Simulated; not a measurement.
GaN in space group P4_2/mnm (No. 136; Ga on 4g, N on 4f) at seven volumes, PBE (plane waves, PAW), shape and atoms relaxed at each. One row is withheld.

| V (Å³/atom) | P (GPa) | gap on the k-mesh (eV) |
|---|---|---|
| 11.203 | ? | ? |
| 11.572 | 11.27 | 2.10 |
| 11.942 | 5.20 | 1.92 |
| 12.311 | 0.00 | 1.74 |
| 12.680 | -4.43 | 1.56 |
| 13.049 | -8.21 | 1.39 |
| 13.419 | -11.42 | 1.22 |

**Question.** Fit the shown pressures and predict the withheld one.

**Answer.** Third-order Birch–Murnaghan: P = (3/2)B₀(x^(7/2) − x^(5/2))[1 + (3/4)(B′ − 4)(x − 1)] with x = (V₀/V)^(2/3). Least squares on the six rows gives V₀ = 12.311 Å³/atom, B₀ = 159.5 GPa, B′ = 4.29. At V = 11.203, x = 1.0649 and P = 18.42 GPa. The run itself gave 18.36 GPa.

**Question.** Do the same for the gap.

**Answer.** A parabola in y = ln(V/V₀) gives E_g = 1.74 + (-5.9)y + (-1)y² eV; at y = -0.0943 that is 2.29 eV. The run gave 2.28 eV.

The start of the workflow was typed in or built on a structure type; neither database checked (COD, Materials Project) lists it. It is not the phase usual at ambient conditions (space group No. 186, 216). The cell was relaxed with PBE under the symmetry of its start; whether a distortion lowers the energy is not shown. Spin–orbit coupling is left out wherever it is not named.

Potentials: the earlier of the program's two PAW sets.
